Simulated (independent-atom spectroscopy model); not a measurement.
**ErNi₃: ion backscattering**

Material: ErNi₃, density 10.348 g/cm³ (from a DFT-relaxed cell). Calculated for a thin film: kinematic factor at the mean atomic weight, Rutherford cross section in the laboratory frame with L'Ecuyer screening, area = atoms × cross section. Energy loss, isotope splitting and nuclear resonances are left out, resolution is ideal, and atoms about as light as the ion give no peak.

Conditions: 0.3 MeV ¹H ions, scattering angle 165°.

```tsv
energy (keV)	assignment	relative intensity	kinematic factor	cross section (b/sr)
280.4	Ni	52.5	0.9347	11.5
293.0	Er	100.0	0.9766	65.8
```

Question: How do the shares of the listed intensity compare with the atomic fractions?

Answer: Er: 65.6 % of the intensity, 25.0 % of the atoms; Ni: 34.4 % of the intensity, 75.0 % of the atoms. The Rutherford cross section grows roughly as Z².
